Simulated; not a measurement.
Data:

GaP:
```yaml
crystal:
  lattice:
    - [0.00000, 2.71944, 2.71944]
    - [2.71944, 0.00000, 2.71944]
    - [2.71944, 2.71944, 0.00000]
  atoms:
    - { symbol: Ga, position: [0.00000, 0.00000, 0.00000] }
    - { symbol: P, position: [0.75000, 0.75000, 0.75000] }
```

This is the PBEsol-relaxed structure. x, y and z are the axes in which the lattice vectors are written.

**Question.** All from the unnamed program at the PBEsol level (PAW), unless another level is named. Give the bulk modulus (Birch–Murnaghan fit).

**Answer.** 84.8 GPa.

**Question.** What about the elastic constants (relaxed ions, GPa)?

**Answer.** C11 = 135, C12 = 60.2, C44 = 67.4.

**Question.** Next, the piezoelectric stress constants (proper, relaxed ions, C/m²)?

**Answer.** e14 = e25 = e36 = 0.12.

Space group F-43m (zinc blende). The PBEsol relaxation kept the symmetry of its start. Signs of piezoelectric constants follow the polarity of the cell as given. Scalar-relativistic: spin–orbit coupling is off unless named, which matters more the heavier the elements.

Potentials: the earlier of the program's two PAW sets. The files were generated under PBE; for other functionals the program regenerates the frozen cores, and for LDA and PBEsol the local potential too.
